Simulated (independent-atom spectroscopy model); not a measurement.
**X-ray reflectivity of CuO / Al₂O₃**

Model calculation of the specular X-ray reflectivity by Parratt recursion with Névot-Croce roughness and Henke factors; no beam divergence or background; θ is the grazing angle of incidence, not 2θ. Photon energy 6930.3 eV; layers from the top.

```tsv
layer	density (g/cm³)	thickness (nm)	roughness of its top (nm)
CuO	5.64	4.04	0.86
Al₂O₃	3.95	substrate	0.83
```

```csv
θ (°),log₁₀ R
0.1,-0.01
0.15,-0.01
0.2,-0.01
0.25,-0.02
0.3,-0.03
0.35,-0.45
0.4,-0.88
0.45,-1.16
0.5,-1.39
0.55,-1.58
0.6,-1.77
0.65,-1.95
0.7,-2.12
0.75,-2.30
0.8,-2.47
0.85,-2.65
0.9,-2.83
0.95,-3.02
1,-3.21
1.05,-3.40
1.1,-3.60
1.15,-3.80
1.2,-3.99
1.25,-4.17
1.3,-4.33
1.35,-4.47
1.4,-4.58
1.45,-4.67
1.5,-4.75
1.55,-4.82
1.6,-4.89
1.65,-4.97
1.7,-5.05
1.75,-5.15
1.8,-5.25
1.85,-5.37
1.9,-5.49
1.95,-5.62
2,-5.77
2.05,-5.92
```

The reflectivity stays below one half from 0.35° on. Away from its ends the grid shows no minima deeper than 0.02 in log₁₀ R, and log₁₀ R is -5.9 at 2.05°.
